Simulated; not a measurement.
# Is this Sn2AsSe stable against decomposition?

The calculation used DFT PBE, scalar-relativistic, plane waves, PAW. Settings: cutoff 420 eV, Γ-centred meshes spaced at most about 0.3 Å⁻¹, and about 0.25 Å⁻¹ or finer for metals (2π included), Gaussian smearing. No spin polarisation.

Formation energies are uncorrected and refer to the elements' standard structures at the same level. The references include grey tin.

All energies are static (0 K, no zero-point motion). Weakly bound directions are ill-defined at this level, which has no dispersion term (SnSe Pnma). In Sn2AsSe P4/mmm, Sn4As3 R-3m an odd number of electrons in the primitive cell allows no gap without spin; a larger cell or a magnetic state could open one. The reference forms of As and Se are held partly by dispersion forces, which this level lacks.

The competitors are the elements and 9 reference phases of this chemical system (from databases or known types, among them As2Se, As2Se3, As4Se3, AsSe, Sn3As4, Sn4As3, SnAs, SnSe), relaxed at the same level; other known phases may be missing.

The candidate was reached from: ZnCdAu2 type (P4/mmm).

```
Sn As Se
1.0
     3.59708    0.00000    0.00000
     0.00000    3.59708    0.00000
     0.00000    0.00000    7.38237
Sn As Se
2 1 1
Direct
  0.00000 0.00000 0.74627
  0.00000 0.00000 0.25373
  0.50000 0.50000 0.50000
  0.50000 0.50000 0.00000
```

Question: Into what would it decompose?

Answer: Its formation energy is 0.026 eV/atom. The lowest competing mixture at this composition is this:

| phase | space group | source | share of atoms | ΔE_f (eV/atom) |
| --- | --- | --- | --- | --- |
| As | - | element | 0.0625 | -0.0005 |
| Sn4As3 | R-3m (No. 166) | Materials Project | 0.4375 | -0.074 |
| SnSe | Pnma (No. 62) | Materials Project | 0.5000 | -0.438 |

The lowest database cell of As (-0.0005) lies slightly below the reference, hence the non-zero entry.

The mixture lies at -0.251 eV/atom, and the candidate lies 0.28 eV/atom above it. The candidate matches no cell in the subsets of the Crystallography Open Database and the Materials Project at hand. The margin is far too high for a likely synthesis.
